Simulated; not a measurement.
Rb2PtC2 in space group P-3m1 (No. 164; Rb on 2d, Pt on 1a, C on 2c) at seven volumes, the unnamed program at the PBEsol level (PAW), shape and atoms relaxed at each. One row is withheld.

| V (Å³/atom) | P (GPa) | gap on the k-mesh (eV) |
|---|---|---|
| 23.352 | 3.24 | 1.15 |
| 24.122 | 1.96 | 1.12 |
| 24.892 | ? | ? |
| 25.662 | 0.00 | 1.06 |
| 26.431 | -0.75 | 1.02 |
| 27.201 | -1.37 | 0.99 |
| 27.971 | -1.91 | 0.95 |

### Question
Fit the shown pressures and predict the withheld one.

### Answer
Third-order Birch–Murnaghan: P = (3/2)B₀(x^(7/2) − x^(5/2))[1 + (3/4)(B′ − 4)(x − 1)] with x = (V₀/V)^(2/3). Least squares on the six rows gives V₀ = 25.663 Å³/atom, B₀ = 27.26 GPa, B′ = 4.87. At V = 24.892, x = 1.0205 and P = 0.90 GPa. The run itself gave 0.90 GPa.

### Question
Do the same for the gap.

### Answer
A parabola in y = ln(V/V₀) gives E_g = 1.06 + (-1.1)y + (-1)y² eV; at y = -0.0305 that is 1.09 eV. The run gave 1.09 eV.

The first step of the workflow began from a Materials Project structure, measured or hypothetical; the Crystallography Open Database files this formula in space group No. 164, but the cells were not matched. Whether it is the stable phase at ambient conditions was not checked. Symmetry was held in the PBEsol relaxation; whether a distortion lowers the energy is not shown. The run is not spin-polarised. Scalar-relativistic: spin–orbit coupling is off unless named, which matters more the heavier the elements.

Potentials: the later of the program's two PAW sets.
